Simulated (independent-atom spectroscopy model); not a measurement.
Microprobe k-ratios of LuNiGe

Material: LuNiGe, density 10.25 g/cm³ (from a DFT-relaxed cell). k-ratios are calculated against notional pure-element standards by Monte Carlo with 8000 tracks; absorption is included, secondary fluorescence is not, and H to Be give no line.

Beam 20 keV at normal incidence, take-off angle 40°.

```csv
line,mass share (%),k-ratio,k / mass fraction,escaping fraction,mean depth (nm)
Lu Lα,57.1,0.530,0.93,0.96,210
Ni Kα,19.2,0.216,1.13,0.96,220
Ge Lα,23.7,0.147,0.62,0.35,290
```

Run: 0.69 s of CPU time on 1 thread of Intel(R) Xeon(R) Processor @ 2.60GHz (shared host), peak memory 0.87 GiB. The time includes the standards where they had not yet been cached.
